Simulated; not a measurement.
One stationary structure of WC. These are r2SCAN (plane waves to 500 eV, PAW, scalar-relativistic) values and carry that method's errors.

```
CELL_PARAMETERS angstrom
      2.91216     0.00000     0.00000
     -1.45608     2.52201     0.00000
      0.00000     0.00000     2.83622
ATOMIC_POSITIONS crystal
  W  0.00000 0.00000 0.00000
  C  0.66667 0.33333 0.50000
```

Problem. Determine the symmetry and give the standard cell with its independent sites.

Solution. Space group P-6m2 (No. 187); a = b = 2.912 Å, c = 2.836 Å, α = β = 90.00°, γ = 120.00°

```tsv
atom	site	symmetry	x	y	z
W	1a	-6m2	0.0000	0.0000	0.0000
C	1f	-6m2	0.6667	0.3333	0.5000
```

This is the AFLOW prototype AB_hP2_187_d_a (B_h, as in WC).

Problem. Give the shortest distances between elements (the closest pairs, up to four, under 3.6 Å).

Solution. C–W 2.20 Å; C–C 2.84 Å; W–W 2.84 Å.

| Quantity | Value |
|---|---|
| Volume per atom | 10.42 Å³ |
| Band gap | no gap (metallic) |
| Density of states at the Fermi level | about 0.13 states/eV/atom (0.05 eV Fermi–Dirac broadening, 18×18×16 k-mesh) |

No spin polarisation in the result.

The run could not lose the symmetry of its start; a randomly shaken copy of 2 atoms returns to this structure.

All atoms sit on sites fixed by symmetry, so only the cell could relax.
